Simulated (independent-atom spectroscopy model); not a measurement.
# Ion backscattering of Ho₄Zn₅Ge₆

Material: Ho₄Zn₅Ge₆, density 7.852 g/cm³ (from a DFT-relaxed cell). Calculated for a thin film: kinematic factor at the mean atomic weight, Rutherford cross section in the laboratory frame with L'Ecuyer screening, area = atoms × cross section. Energy loss, isotope splitting and nuclear resonances are left out, resolution is ideal, and atoms about as light as the ion give no peak.

Input settings:

```yaml
task: "rbs"
elements: ["Ho", "Zn", "Ge"]
counts: [4, 5, 6]
density: 7.852   # g/cm^3
ion: "He"
ion_energy: 2.3   # MeV
scattering_angle: 165   # deg
```

Conditions: 2.3 MeV ⁴He ions, scattering angle 165°.

```
energy (keV)  assignment  relative intensity  kinematic factor  cross section (b/sr)
        1807          Zn                25.1            0.7858                 0.902
        1852          Ge                34.3            0.8050                  1.03
        2091          Ho               100.0            0.9090                  4.49
```

**Question.** How do the shares of the listed intensity compare with the atomic fractions?

**Answer.** Ho: 62.7 % of the intensity, 26.7 % of the atoms; Ge: 21.5 % of the intensity, 40.0 % of the atoms; Zn: 15.7 % of the intensity, 33.3 % of the atoms. The Rutherford cross section grows roughly as Z².
